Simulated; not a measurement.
AlSi3C3N in space group P3m1 (No. 156; Pearson symbol hP8) at seven volumes, the unnamed program at the PBEsol level (PAW), shape and atoms relaxed at each. One row is withheld.

| V (Å³/atom) | P (GPa) |
|---|---|
| 9.573 | 22.07 |
| 9.889 | 13.59 |
| 10.205 | ? |
| 10.520 | 0.00 |
| 10.836 | -5.29 |
| 11.152 | -9.65 |
| 11.467 | -12.84 |

**Question.** Fit the shown pressures and predict the withheld one.

**Answer.** Third-order Birch–Murnaghan: P = (3/2)B₀(x^(7/2) − x^(5/2))[1 + (3/4)(B′ − 4)(x − 1)] with x = (V₀/V)^(2/3). Least squares on the six rows gives V₀ = 10.517 Å³/atom, B₀ = 186.6 GPa, B′ = 4.97. At V = 10.205, x = 1.0203 and P = 6.06 GPa. The run itself gave 6.26 GPa.

The start of the workflow was typed in or built on a structure type; neither database checked (COD, Materials Project) lists it. Its standing as an ambient phase is unchecked. The PBEsol relaxation kept the symmetry of its start; whether a distortion lowers the energy is not shown.

Potentials: the earlier of the program's two PAW sets. The files were generated under PBE; for other functionals the program regenerates the frozen cores, and for LDA and PBEsol the local potential too.
